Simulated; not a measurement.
MgGa₂O₄:
```
MgGa2O4
1.0
    0.00000     4.22474     4.22474
    4.22474     0.00000     4.22474
    4.22474     4.22474     0.00000
Ga Mg O
4 2 8
Direct
  0.62500   0.62500   0.62500
  0.12500   0.62500   0.62500
  0.62500   0.12500   0.62500
  0.62500   0.62500   0.12500
  0.25000   0.25000   0.25000
  0.00000   0.00000   0.00000
  0.86393   0.86393   0.86393
  0.40820   0.86393   0.86393
  0.86393   0.40820   0.86393
  0.86393   0.86393   0.40820
  0.38607   0.38607   0.38607
  0.84180   0.38607   0.38607
  0.38607   0.84180   0.38607
  0.38607   0.38607   0.84180
```

Tensor components refer to the Cartesian frame of this cell.

Problem. Give the high-frequency dielectric tensor and the Born effective charge tensors of the independent atoms from DFPT, the unnamed program at the PBE level (PAW).

Solution. 
ε∞:
```
3.75  0.00  0.00
0.00  3.75  0.00
0.00  0.00  3.75
```
Z* of atom 1 (Ga), rows: field, columns: displacement, in e:
```
2.98  0.45  0.45
0.45  2.98  0.45
0.45  0.45  2.98
```
Z* of atom 5 (Mg), rows: field, columns: displacement, in e:
```
2.15  0.00  0.00
0.00  2.15  0.00
0.00  0.00  2.15
```
Z* of atom 7 (O), rows: field, columns: displacement, in e:
```
-2.03   0.01   0.01
 0.01  -2.03   0.01
 0.01   0.01  -2.03
```

Static charges for comparison (Bader): Ga1 +1.87, Mg5 +1.72, O7 -1.37 e. Born charges measure polarisation by displacement and can exceed these by far.

Space group Fd-3m (spinel). The PBE relaxation kept the symmetry of its start. Scalar-relativistic: spin–orbit coupling is off unless named, which matters more the heavier the elements.

Potentials: the later of the program's two PAW sets.
